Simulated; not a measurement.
ZnSe (zinc blende, F-43m) under volume change, plane-wave PAW PBE, scaled uniformly.

```json
[
 {"V (Å³/atom)": "21.434", "E − E(relaxed) (meV/atom)": "40.1", "P (GPa)": "6.61", "gap on the k-mesh (eV)": "1.53"},
 {"V (Å³/atom)": "22.141", "E − E(relaxed) (meV/atom)": "16.8", "P (GPa)": "4.03", "gap on the k-mesh (eV)": "1.40"},
 {"V (Å³/atom)": "22.847", "E − E(relaxed) (meV/atom)": "3.9", "P (GPa)": "1.84", "gap on the k-mesh (eV)": "1.27"},
 {"V (Å³/atom)": "23.554", "E − E(relaxed) (meV/atom)": "0.0", "P (GPa)": "-0.01", "gap on the k-mesh (eV)": "1.15"},
 {"V (Å³/atom)": "24.260", "E − E(relaxed) (meV/atom)": "(withheld)", "P (GPa)": "(withheld)", "gap on the k-mesh (eV)": "(withheld)"},
 {"V (Å³/atom)": "24.967", "E − E(relaxed) (meV/atom)": "(withheld)", "P (GPa)": "(withheld)", "gap on the k-mesh (eV)": "(withheld)"},
 {"V (Å³/atom)": "25.674", "E − E(relaxed) (meV/atom)": "28.8", "P (GPa)": "-4.02", "gap on the k-mesh (eV)": "0.83"}
]
```

Task: Some entries are withheld; supply them.

Result: 
- 24.260, E − E(relaxed) (meV/atom): 3.6
- 24.260, P (GPa): -1.57
- 24.260, gap on the k-mesh (eV): 1.04
- 24.967, E − E(relaxed) (meV/atom): 13.5
- 24.967, P (GPa): -2.90
- 24.967, gap on the k-mesh (eV): 0.93

Task: What does a third-order Birch–Murnaghan fit give for V₀, B₀ and B′?

Result: V₀ = 23.55 Å³/atom, B₀ = 56.6 GPa, B′ = 4.5.

Task: How does the gap respond to pressure near equilibrium?

Result: dE_g/d ln V ≈ -3.9 eV, so dE_g/dP = −(dE_g/d ln V)/B₀ ≈ 69 meV/GPa (for the gap sampled on this mesh).

The PBE relaxation kept the symmetry of its start; phonons on a q-mesh show no instability. Scalar-relativistic: spin–orbit coupling is off unless named, which matters more the heavier the elements.

Potentials: the later of the program's two PAW sets.
